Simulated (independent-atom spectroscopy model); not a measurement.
Calculated for a thin film: kinematic factor at the mean atomic weight, Rutherford cross section in the laboratory frame with L'Ecuyer screening, area = atoms × cross section. Energy loss, isotope splitting and nuclear resonances are left out, resolution is ideal, and atoms about as light as the ion give no peak. Conditions: 2.3 MeV ⁴He ions, scattering angle 170°.

Task: Which composition gives this spectrum?

| energy (keV) | relative intensity |
| --- | --- |
| 1971 | 18.7 |
| 2031 | 100.0 |
| 2107 | 49.1 |

In this model the signal per atom, relative to the largest, is 0.382 for the peak at 1971, 0.509 for the peak at 2031, 1.00 for the peak at 2107.

A. Ta₂Te₃Rh₂
B. Ta₂Te₂Rh
C. Ta₂Te₃Rh
D. TaTe₄Rh

Result: D. Assignments: 1971 Rh, 2031 Te, 2107 Ta. Intensity over signal per atom gives Rh 18.7/0.382 ≈ 49, Te 100.0/0.509 ≈ 200, Ta 49.1/1.00 ≈ 49, in the ratio 1 : 4 : 1.
